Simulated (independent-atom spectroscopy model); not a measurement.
X-ray reflectivity of La₂O₃ / BaTiO₃ / ZrN / Au / SiO₂

Simulated: specular X-ray reflectivity by Parratt recursion with Névot-Croce roughness and Henke factors; no beam divergence or background; θ is the grazing angle of incidence, not 2θ. Photon energy 6930.3 eV; layers from the top.

```tsv
layer	density (g/cm³)	thickness (nm)	roughness of its top (nm)
La₂O₃	6.28	14.3	0.11
BaTiO₃	5.79	3.02	0.33
ZrN	6.73	52.2	0.91
Au	16.64	31.5	0.52
SiO₂	2.2	substrate	0.21
```

(θ (°), log₁₀ R): (0.060, -0.03), (0.070, -0.03), (0.080, -0.03), (0.090, -0.04), (0.100, -0.04), (0.110, -0.05), (0.120, -0.05), (0.130, -0.06), (0.140, -0.06), (0.150, -0.07), (0.160, -0.08), (0.170, -0.08), (0.180, -0.09), (0.190, -0.09), (0.200, -0.10), (0.210, -0.11), (0.220, -0.11), (0.230, -0.12), (0.240, -0.13), (0.250, -0.14), (0.260, -0.15), (0.270, -0.16), (0.280, -0.17), (0.290, -0.19), (0.300, -0.20), (0.310, -0.22), (0.320, -0.24), (0.330, -0.26), (0.340, -0.29), (0.350, -0.33), (0.360, -0.38), (0.370, -0.44), (0.380, -0.53), (0.390, -0.65), (0.400, -0.81), (0.410, -0.92), (0.420, -0.89), (0.430, -0.87), (0.440, -0.83), (0.450, -0.98)

The reflectivity stays below one half from 0.35° on. Away from its ends the grid shows 1 minimum deeper than 0.02 in log₁₀ R, and log₁₀ R is -1.0 at 0.45°.
